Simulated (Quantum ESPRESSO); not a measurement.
## Quadrupole interaction in SiO₂ (changed cell)

```xyz
9
Lattice="5.0105 0.0000 0.0000 -2.5052 4.3392 0.0000 0.0000 0.0000 5.6513" Properties=species:S:1:pos:R:3 pbc="T T T"
Si    -1.2526     2.1696     3.7675
Si     2.5052     0.0000     0.0000
Si     1.2526     2.1696     1.8838
O      2.5052     2.5460     2.8257
O     -0.9522     3.4426     4.7094
O      1.5530     0.8966     0.9419
O      0.0000     1.7932     2.8257
O      3.4575     0.8966     4.7094
O      0.9522     3.4426     0.9419
```
The cell was made here from a computed Materials Project entry: strained by +2 % along the unique axis and by -1 % across it, atoms relaxed (PBE without dispersion, pw.x of a modified build of Quantum ESPRESSO, symmetry kept). The parent is SiO2 in P6₂22; whether this form has been observed was not checked. Stability against distortions was not tested.

Principal values are ordered |Vxx| ≤ |Vyy| ≤ |Vzz|, η = (Vxx − Vyy)/Vzz, and C_Q = eQVzz/h is given by its size. Cores are frozen. Against all-electron runs on small test molecules, this scheme's |Vzz| missed by −6 % on Si, −2 to +6 % on O. The structure is static (0 K, no zero-point motion).

Quadrupole moments taken as inputs (sizes, barn, from the tables of PySCF and pymatgen): ¹⁷O 0.0256.

What do the calculations give at each independent site (field gradients by PBE PAW (JTH datasets; density from pw.x of Quantum ESPRESSO, gradients reconstructed from it by a script), 22.5 Ha, k-mesh 5×5×4 through Γ)?


| site | site symmetry | Vzz (10²¹ V/m²) | η_Q | ∣C_Q∣ (MHz) |
|---|---|---|---|---|
| Si (atoms 1, 2, 3) | 222 | 0.87 | 0.19 | – |
| O (atoms 4, 5, 6, 7, 8, 9) | 2 | 9.46 | 0.13 | 5.85 (¹⁷O) |
